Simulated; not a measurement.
## Moving the choice of potentials or basis in TiRh

Space group P4/mmm (No. 123). a = 2.988 Å, b = 2.988 Å, c = 3.350 Å, α = 90.00°, β = 90.00°, γ = 90.00°
```tsv
atom	site	symmetry	x	y	z
Rh	1a	4/mmm	0.0000	0.0000	0.0000
Ti	1d	4/mmm	0.5000	0.5000	0.5000
```

Kept alike: task equation of state; functional PBEsol; k mesh 9 × 9 × 8; occupations fermi-dirac, width 0.05 eV; no spin polarisation. Program: an electronic-structure code. Cutoffs run from 420 to 2100 eV. The mesh is that of the run's cell of 2 atoms. No spin-orbit coupling.

```csv
choice of potentials or basis,volume (Å³/atom),bulk modulus (GPa)
built-in PAW (files of its older set among them) (made for PBE),14.446,209.4
built-in PAW (made for PBE),14.445,209.4
JTH PAW (made for PBE),14.461,209.6
PseudoDojo standard (made for PBE),14.457,209.5
PseudoDojo stringent (made for PBE),14.457,209.5
```

For a metal such a mesh leaves the last digits unconverged. Volume and modulus come from cells scaled at fixed shape and fractions; off cubic symmetry such a modulus can lie above the relaxed one.

Question: What does the choice of potentials or basis change here?

Answer: The volume runs from 14.445 (built-in PAW (made for PBE)) to 14.461 Å³/atom (JTH PAW (made for PBE)). The bulk modulus runs from 209.4 (built-in PAW (files of its older set among them) (made for PBE); built-in PAW (made for PBE)) to 209.6 GPa (JTH PAW (made for PBE)).

Cost: 5 timed runs behind this (PBEsol equation of state; inputs of 2 atoms) needed 9.6 to 70 s of wall time each (median 36 s), on 2 threads of AMD EPYC 7R13 (Zen 3). The hosts were shared with other jobs. The program was a development build.
